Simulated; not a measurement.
# Structures of Al₃TlN₄: which is lowest?

Plane-wave DFT with scalar-relativistic PAW potentials, cutoff 420 eV, Γ-centred meshes chosen by cell and gap, Gaussian smearing with energies taken to zero width. Every cell was relaxed (cell and atoms) in a run of its own, within the symmetry of its start. Functional: PBEsol.

Relaxed structures (starts from databases or built by putting these elements on another compound's sites):
A. P-43m, 8 atoms in the computed cell, a = 4.565 Å; sites (symmetry × multiplicity) Al -42.m × 3, Tl -43m × 1, N .3m × 4; start: built
B. Pm, 8 atoms in the computed cell, a = 5.277 Å, b = 3.210 Å, c = 5.643 Å, β = 90.6°; sites (symmetry × multiplicity) Al m × 1 + m × 1 + m × 1, Tl m × 1, N m × 1 + m × 1 + m × 1 + m × 1; start: built

Q: Rank them by energy. Could pressure change the order?

A:
```tsv
structure	group	E − E(lowest) (meV/atom)	V (Å³/atom)	gap on mesh (eV)
A	P-43m	0.0	11.89	1.56
B	Pm	3.8	11.95	0.97
```

A is lowest, 4 meV/atom under B. The lowest is also the densest of these, so pressure wouldn't bring one of the others in at first order. Other structures may lie lower than all of these, and vibrations aren't counted.

Spin-orbit coupling is left out, which matters for the bands of heavy elements. For Tl, Pb and Bi spin-orbit coupling shifts energies too.

Run times: of two timed runs behind this (PBEsol cell relaxation; inputs of 8 atoms), the shorter took 8.3 s of wall time and the longer 61 s, on 2 threads of Arm Neoverse V1 or Intel Xeon Platinum 8259CL (Skylake/Cascade Lake). Launch command: `dft run input.yaml --threads 2 --pin off --max-ram 5120MiB --backend cpu --events-out ev --progress --plain --runs-dir out`. The hosts were shared, and the program was a development build.
